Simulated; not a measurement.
In plane-wave PAW PBEsol, CdTe in the rock salt structure (Fm-3m) relaxes to a = 5.998 Å. Cd has 6 nearest neighbours from 3.00 Å (octahedral); Te has 6 nearest neighbours from 3.00 Å (octahedral). Against the elements it lies at -0.26 eV/atom, with no fitted shifts.

Electronic character: metallic (no gap). Gap from PBEsol with spin–orbit coupling: none (metallic).

An equation-of-state fit gives a bulk modulus of 56.1 GPa. The relaxed-ion elastic constants in GPa are C11 = 103, C12 = 33.3, C44 = 17.0. The elastic constants imply a Debye temperature near 195 K.

This is a known high-pressure phase of the composition, computed here at zero pressure and temperature. Symmetry was held in the PBEsol relaxation; whether a distortion lowers the energy is not shown. As this level gives no gap, shear constants depend on the k-mesh and smearing (Fermi–Dirac, 0.1 eV here). The references are the lowest solids computed at this level, not always the standard phases. Scalar-relativistic: spin–orbit coupling is off unless named, which matters more the heavier the elements.

Potentials: the earlier of the program's two PAW sets. The files were generated under PBE; for other functionals the program regenerates the frozen cores, and for LDA and PBEsol the local potential too.
